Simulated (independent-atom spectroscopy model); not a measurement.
**X-ray reflectivity of MoSe₂ / LiNbO₃ / SiO₂ / La₂O₃ / SrTiO₃**

Model calculation of the specular X-ray reflectivity by Parratt recursion with Névot-Croce roughness and Henke factors; no beam divergence or background; θ is the grazing angle of incidence, not 2θ. Photon energy 6930.3 eV; layers from the top.

```
 layer  density (g/cm³)  thickness (nm)  roughness of its top (nm)
 MoSe₂             5.89            8.14                       0.22
LiNbO₃             4.43            25.5                       0.34
  SiO₂             2.05            14.6                       0.84
 La₂O₃              5.7            3.03                       0.55
SrTiO₃             5.12       substrate                       0.96
```

| θ (°) | log₁₀ R |
| --- | --- |
| 0.07 | -0.01 |
| 0.09 | -0.01 |
| 0.11 | -0.02 |
| 0.13 | -0.02 |
| 0.15 | -0.02 |
| 0.17 | -0.03 |
| 0.19 | -0.03 |
| 0.21 | -0.04 |
| 0.23 | -0.04 |
| 0.25 | -0.05 |
| 0.27 | -0.06 |
| 0.29 | -0.07 |
| 0.31 | -0.08 |
| 0.33 | -0.12 |
| 0.35 | -0.22 |
| 0.37 | -0.62 |
| 0.39 | -0.45 |
| 0.41 | -0.66 |
| 0.43 | -0.81 |
| 0.45 | -0.87 |
| 0.47 | -1.09 |
| 0.49 | -1.30 |
| 0.51 | -1.15 |
| 0.53 | -1.09 |
| 0.55 | -1.28 |
| 0.57 | -1.84 |
| 0.59 | -2.21 |
| 0.61 | -1.68 |
| 0.63 | -1.55 |
| 0.65 | -1.74 |
| 0.67 | -2.29 |
| 0.69 | -2.80 |
| 0.71 | -2.31 |
| 0.73 | -2.21 |
| 0.75 | -2.42 |
| 0.77 | -2.63 |
| 0.79 | -2.43 |
| 0.81 | -2.32 |
| 0.83 | -2.52 |
| 0.85 | -3.08 |

The reflectivity stays below one half from 0.37° on. Away from its ends the grid shows 5 minima deeper than 0.02 in log₁₀ R, and log₁₀ R is -3.1 at 0.85°.
